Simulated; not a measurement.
Input file for the program:

Input:
```yaml
crystal:
  lattice:
    - [1.4404357874, -4.6453084874, 0.0]
    - [1.4404357874, 4.6453084874, 0.0]
    - [0.0, 0.0, 3.9695622517]
  atoms:
    - { symbol: Ti, position: [0.8569484824, 0.1430515176, 0.75] }
    - { symbol: Ti, position: [0.1430515176, 0.8569484824, 0.25] }
    - { symbol: Ni, position: [0.5849438682, 0.4150561318, 0.75] }
    - { symbol: Ni, position: [0.4150561318, 0.5849438682, 0.25] }
kpoints:
  mp_grid: { grid: [15, 15, 10] }
basis: { xc_grid: 2 }
hamiltonian:
  xc: pbesol
  pseudopotentials: { paw: { folder: ./paw }, kind: paw }
scf:
  occupations: { method: gaussian, width: 0.1 }
relax:
  f_tol: 0.002
  max_steps: 60
  cell: { stress_tol: 0.015 }
output: { eigenvalues: true }
```

Output (shortened):

```
Pseudopotential: Ti, paw, valence charge 12
Pseudopotential: Ni, paw, valence charge 18
Functional definition: PBEsol
Crystal: 4 atoms, lattice volume = 53.123 Å³
Basis set: ecut = 420 eV, 1055 PW (Γ), exchange–correlation on 72×72×54 points (8 copies of the dense FFT grid, shifted against one another)
Bands: 36, of which v1, the nominal top of the filled ones, is band 30 counted from 1 (29 counted from 0)
Symmetry: 8 space group operations
Space group: Cmcm (ITA 63), of the structure as read, at distance tolerance 3.8e-5 Å
k-points: 384 of 2250
SCF iter   1: F=—  HF=-16560.166736 eV  |F-HF|=—  |Δ(HF+E_count)|=         —  Δρ=8.60e-2  dr2=2.56e0  ethr=3.10e-3  ⟨swp⟩=3.7  Hψ=42522  notcnv=0
preconditioner: auto → Kerker (q_TF=auto, 2.784 Å⁻¹)
SCF iter   2: F=—  HF=-16559.551951 eV  |F-HF|=—  |Δ(HF+E_count)|=   6.15e-1  Δρ=2.79e-2  dr2=5.28e-1  ethr=3.10e-3  ⟨swp⟩=2.1  Hψ=23376  notcnv=0  defer=457
SCF iter   3: F=—  HF=-16559.463741 eV  |F-HF|=—  |Δ(HF+E_count)|=   8.82e-2  Δρ=1.66e-2  dr2=1.89e-1  ethr=8.80e-4  ⟨swp⟩=2.0  Hψ=15717  notcnv=0  defer=457
SCF iter   4: F=—  HF=-16559.442064 eV  |F-HF|=—  |Δ(HF+E_count)|=   2.17e-2  Δρ=7.50e-3  dr2=2.61e-2  ethr=3.15e-4  ⟨swp⟩=2.0  Hψ=20330  notcnv=0  defer=457
SCF iter   5: F=—  HF=-16559.439740 eV  |F-HF|=—  |Δ(HF+E_count)|=   2.32e-3  Δρ=8.98e-4  dr2=2.86e-4  ethr=4.35e-5  ⟨swp⟩=2.1  Hψ=15467  notcnv=0  defer=457
SCF iter   6: F=—  HF=-16559.439821 eV  |F-HF|=—  |Δ(HF+E_count)|=   8.12e-5  Δρ=4.22e-4  dr2=6.58e-5  ethr=4.76e-7  ⟨swp⟩=2.0  Hψ=24955  notcnv=0  defer=455
SCF iter   7: F=—  HF=-16559.439800 eV  |F-HF|=—  |Δ(HF+E_count)|=   2.16e-5  Δρ=9.35e-5  dr2=5.29e-6  ethr=1.10e-7  ⟨swp⟩=2.0  Hψ=18982  notcnv=0  defer=454
SCF iter   8: F=—  HF=-16559.439798 eV  |F-HF|=—  |Δ(HF+E_count)|=   1.30e-6  Δρ=2.58e-5  dr2=3.84e-7  ethr=8.81e-9  ⟨swp⟩=2.0  Hψ=18575  notcnv=0  defer=454
SCF iter   9: F=-16559.439798 eV  HF=-16559.439798 eV  |F-HF|=1.03e-8  |Δ(HF+E_count)|=   9.88e-8  Δρ=6.67e-6  dr2=1.94e-8  ethr=1.67e-10  ⟨swp⟩=8.9  Hψ=59212  notcnv=0
SCF 1 converged in 9 iterations: F = -16559.439798 eV  dr2 = 1.94e-8
relax step   1: F+E_penalty+E_count = -16559.43979811 eV  Δ(F+E_penalty+E_count) = +0.000e0 eV  max|allowed force component| = 2.366e-3 eV/Å  Δτ_max = 0.0000 Å  P = +0.030 GPa  Ω = 53.123 Å³  (9 SCF iters, dr2 threshold 1.00e-7 eV, accepted)
Crystal: 4 atoms, lattice volume = 53.130 Å³
iter 1 solved again at ethr=1.23e-9 eV; its pass at ethr=3.10e-3 eV (dr2=7.41e-7 eV) is discarded
SCF iter   1: F=—  HF=-16559.439801 eV  |F-HF|=—  |Δ(HF+E_count)|=         —  Δρ=4.07e-5  dr2=7.79e-7  ethr=1.23e-9  ⟨swp⟩=2.0  Hψ=61358  notcnv=0
preconditioner: auto → Kerker (q_TF=auto, 2.784 Å⁻¹)
SCF iter   2: F=—  HF=-16559.439798 eV  |F-HF|=—  |Δ(HF+E_count)|=   3.25e-6  Δρ=2.20e-5  dr2=3.17e-7  ethr=1.23e-9  ⟨swp⟩=2.2  Hψ=19145  notcnv=0
SCF iter   3: F=—  HF=-16559.439798 eV  |F-HF|=—  |Δ(HF+E_count)|=   6.13e-8  Δρ=7.39e-6  dr2=2.42e-8  ethr=5.28e-10  ⟨swp⟩=2.0  Hψ=18859  notcnv=0
iter 4 did not close the SCF: its close was put off for the readings that it lacked (scf_convergence_deferred on its scf_iter line)
SCF iter   4: F=-16559.439798 eV  HF=-16559.439798 eV  |F-HF|=3.25e-9  |Δ(HF+E_count)|=   5.65e-9  Δρ=2.83e-6  dr2=3.71e-9  ethr=4.04e-11  ⟨swp⟩=2.0  Hψ=19212  notcnv=0
iter 5 did not close the SCF: its close was put off for the readings that it lacked (scf_convergence_deferred on its scf_iter line)
SCF iter   5: F=-16559.439798 eV  HF=-16559.439798 eV  |F-HF|=8.00e-11  |Δ(HF+E_count)|=  4.40e-10  Δρ=5.60e-7  dr2=1.48e-10  ethr=6.18e-12  ⟨swp⟩=2.6  Hψ=20011  notcnv=0
SCF iter   6: F=-16559.439798 eV  HF=-16559.439798 eV  |F-HF|=1.82e-11  |Δ(HF+E_count)|=  2.91e-11  Δρ=2.28e-7  dr2=2.05e-11  ethr=1.00e-12  ⟨swp⟩=2.0  Hψ=40359  notcnv=0
SCF 2 converged in 6 iterations: F = -16559.439798 eV  dr2 = 2.05e-11
relax step   2: F+E_penalty+E_count = -16559.43979802 eV  Δ(F+E_penalty+E_count) = +9.280e-8 eV  max|allowed force component| = 8.250e-4 eV/Å  Δτ_max = 0.0003 Å  P = +0.006 GPa  Ω = 53.130 Å³  energy of the carried Pulay correction = -2.586e-6 eV  (6 SCF …
Crystal: 4 atoms, lattice volume = 53.130 Å³
iter 1 solved again at ethr=4.27e-8 eV; its pass at ethr=3.10e-3 eV (dr2=2.56e-5 eV) is discarded
SCF iter   1: F=—  HF=-16559.439796 eV  |F-HF|=—  |Δ(HF+E_count)|=         —  Δρ=5.48e-7  dr2=6.91e-11  ethr=4.27e-8  ⟨swp⟩=3.0  Hψ=84056  notcnv=0
preconditioner: auto → Kerker (q_TF=auto, 2.784 Å⁻¹)
SCF iter   2: F=—  HF=-16559.439801 eV  |F-HF|=—  |Δ(HF+E_count)|=   4.90e-6  Δρ=2.35e-7  dr2=1.70e-11  ethr=1.00e-12  ⟨swp⟩=3.1  Hψ=29338  notcnv=0
SCF iter   3: F=—  HF=-16559.439801 eV  |F-HF|=—  |Δ(HF+E_count)|=    0.00e0  Δρ=1.04e-7  dr2=5.38e-12  ethr=1.00e-12  ⟨swp⟩=1.0  Hψ=13824  notcnv=0
iter 4 did not close the SCF: its close was put off for the readings that it lacked (scf_convergence_deferred on its scf_iter line)
SCF iter   4: F=-16559.439801 eV  HF=-16559.439801 eV  |F-HF|=7.28e-12  |Δ(HF+E_count)|=    0.00e0  Δρ=2.82e-8  dr2=8.54e-13  ethr=1.00e-12  ⟨swp⟩=1.0  Hψ=13824  notcnv=0
iter 5 did not close the SCF: its close was put off for the readings that it lacked (scf_convergence_deferred on its scf_iter line)
SCF iter   5: F=-16559.439801 eV  HF=-16559.439801 eV  |F-HF|=3.64e-12  |Δ(HF+E_count)|=  3.64e-12  Δρ=2.17e-8  dr2=2.36e-13  ethr=1.00e-12  ⟨swp⟩=1.0  Hψ=13824  notcnv=0
iter 6 did not close the SCF: its close was put off for the readings that it lacked (scf_convergence_deferred on its scf_iter line)
SCF iter   6: F=-16559.439801 eV  HF=-16559.439801 eV  |F-HF|=0.00e0  |Δ(HF+E_count)|=    0.00e0  Δρ=3.85e-9  dr2=6.58e-15  ethr=1.00e-12  ⟨swp⟩=1.0  Hψ=13824  notcnv=0
iter 7 did not close the SCF: its close was put off for the readings that it lacked (scf_convergence_deferred on its scf_iter line)
SCF iter   7: F=-16559.439801 eV  HF=-16559.439801 eV  |F-HF|=3.64e-12  |Δ(HF+E_count)|=    0.00e0  Δρ=2.05e-9  dr2=1.67e-15  ethr=1.00e-12  ⟨swp⟩=1.0  Hψ=13824  notcnv=0
SCF iter   8: F=-16559.439801 eV  HF=-16559.439801 eV  |F-HF|=3.64e-12  |Δ(HF+E_count)|=    0.00e0  Δρ=7.28e-10  dr2=1.35e-16  ethr=1.00e-12  ⟨swp⟩=2.1  Hψ=36544  notcnv=0
SCF 3 converged in 8 iterations: F = -16559.439801 eV  dr2 = 1.35e-16
relax step   3: F+E_penalty+E_count = -16559.43980101 eV  Δ(F+E_penalty+E_count) = -2.999e-6 eV  max|allowed force component| = 8.255e-4 eV/Å  Δτ_max = 0.0000 Å  P = +0.006 GPa  Ω = 53.130 Å³  stress off target by 1.47e-2 GPa  SCF on the basis re-selected at …
basis re-selected at this cell: Δ(F+E_penalty+E_count) = -2.999e-6 eV, ΔP =  0.000 GPa vs the last step
the relaxation is at rest under the 8 symmetry operations that the run kept from its start: a minimum is not shown …
SCF converged after 8 iterations
Stability not checked: this state was not tested for a lower state beside it, because too few of the mixer's solves of this state at the end of the SCF gave a …
Free energy (F): -16559.439801 eV
Harris-Foulkes:  -16559.439801 eV  (|F-HF|=3.64e-12)
Internal energy: -16559.429433 eV  (E = F + TS)
E sigma→0 (E₀):  -16559.434617 eV
Entropy (-TS):   -0.010368 eV (-2.592 meV/atom)
Fermi energy:    16.166992 eV
--- Per-component energies (eV) ---
  E_band       = -907.233943
  E_kinetic    = 1246.236796
  E_local      = -8138.783662  (includes V_loc(G=0)·N_el)
  E_nonlocal   = -109.977647
  E_hartree    = 4108.348886
  E_xc         = -457.623970
  E_vxc        = -584.437670  (∫ρ·V_xc dr)
  E_paw        = -5275.811178  (= ΣΔE_a)
  E_vpaw       = -1536.971187  (= ΣTr[D̂ρ^β])
  E_aug_tail   = 0.001657  (compensation charges beyond the density's cutoff)
  E_ewald      = -7932.493663
  E_core_change = 0.673348  (= ΣΔE_core)
  E_smearing   = -0.010368  (= −TS)
  E_closure    = 0.000000  (closes the sum)
  Σ components = -16559.439801   (vs F -16559.439801, Δ=0.00e0)
  [band-id]    e_kinetic+e_local+e_nonlocal+2·e_hartree+e_vxc+e_vpaw+e_augmentation_tail = -907.233942   (vs E_band -907.233943, Δ=1.32e-6)
--- Forces (eV/Å), atoms counted from 1 ---
  atom   1  Ti     0.00000000    -0.00017789     0.00000000
  atom   2  Ti     0.00000000     0.00017789     0.00000000
  atom   3  Ni     0.00000000     0.00082551     0.00000000
  atom   4  Ni     0.00000000    -0.00082551     0.00000000
  max |Σ_I F_I| component: 1.08e-19 eV/Å
--- Stress (GPa, compression-positive) ---
       -0.001070       0.000000       0.000000
        0.000000       0.014682       0.000000
        0.000000       0.000000       0.003222
  P = ⅓ Tr σ = 0.0056 GPa (0.056 kbar)
--- Band table (eV; the first three rows and the last of 384) ---
  k-point 0: bands = ["-87.1951", "-87.1860", "-47.8033", "-47.7476", "-47.7452", "-47.7132", "-47.6676", "-47.6588", "-40.5636", "-40.5236", "-17.0046", "-16.9653", "-16.8615", "-16.7850", "-16.7537", "-16.7170", "8.3534", "11.9270", "12.2826", "12.3369", …
  k-point 1: bands = ["-87.1949", "-87.1862", "-47.8027", "-47.7550", "-47.7385", "-47.7132", "-47.6674", "-47.6590", "-40.5623", "-40.5243", "-17.0042", "-16.9623", "-16.8658", "-16.7883", "-16.7530", "-16.7181", "8.4646", "11.9151", "12.1169", "12.5784", …
  k-point 2: bands = ["-87.1942", "-87.1868", "-47.8011", "-47.7639", "-47.7316", "-47.7134", "-47.6667", "-47.6596", "-40.5588", "-40.5264", "-17.0025", "-16.9551", "-16.8759", "-16.7981", "-16.7508", "-16.7212", "8.7910", "11.8428", "12.0732", "12.6821", …
  k-point 383: bands = ["-87.1905", "-87.1905", "-47.7888", "-47.7888", "-47.7174", "-47.7174", "-47.6632", "-47.6632", "-40.5393", "-40.5393", "-17.0296", "-17.0296", "-16.8069", "-16.8069", "-16.7368", "-16.7368", "11.5143", "11.5143", "12.4011", "12.4011", …
--- Relaxed structure (2 steps of the walk, 2 accepted, 1 SCFs on fresh bases) ---
  F+E_penalty+E_count = -16559.43980101 eV   max|allowed force component| = 8.255e-4 eV/Å   (the final SCF, on the basis selected at the relaxed cell)
  cell:  # Å, volume = 53.1296 Å³
    - [1.440440118053155, -4.645841733319073, 0.0]
    - [1.440440118053155, 4.645841733319073, 0.0]
    - [0.0, 0.0, 3.9695982787615596]
  atoms:
    - { symbol: Ti, position: [0.8569209341402815, 0.14307906585971858, 0.7499999999999998] }
    - { symbol: Ti, position: [0.14307906585971858, 0.8569209341402815, 0.24999999999999994] }
    - { symbol: Ni, position: [0.5849202977397523, 0.41507970226024776, 0.7499999999999998] }
    - { symbol: Ni, position: [0.41507970226024776, 0.5849202977397523, 0.24999999999999994] }
```

Cost: around 2.1 core-minutes (rough) on shared cores.

The start of the workflow was typed in or built on a structure type; neither database checked (COD, Materials Project) lists it. COD files the formula under space group No. 11, 147, so this cell is another polymorph or a model. Whether it is the stable phase at ambient conditions was not checked. The PBEsol relaxation kept the symmetry of its start; whether a distortion lowers the energy is not shown. No spin polarisation was allowed.

Potentials: the earlier of the program's two PAW sets. The files were generated under PBE; for other functionals the program regenerates the frozen cores, and for LDA and PBEsol the local potential too.

The program is a plane-wave DFT code.
